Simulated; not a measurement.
Values for one crystal, relaxed and computed with an electronic-structure code at the PBE level (PAW); other levels are named.

- Volume per atom: 6.38 Å³
- Electronic character: metallic (no gap)
- Bulk modulus (Birch–Murnaghan fit): 263 GPa
- Pressure derivative B′: 3.5
- Density of states at the Fermi level: 0.04 states/eV per atom (mean over ±0.08 eV)

**Question.** Which compound is it?
A) P, diamond
B) Si, Ia-3 (Si on 16c)
C) B, Cmce (B on 8f)
D) Ge, diamond

**Answer.** C, B, Cmce (B on 8f)

The start of the workflow was typed in or built on a structure type; neither database checked (COD, Materials Project) lists it. It is not the phase usual at ambient conditions (space group No. 166). The PBE relaxation kept the symmetry of its start; whether a distortion lowers the energy is not shown.

Potentials: the earlier of the program's two PAW sets.
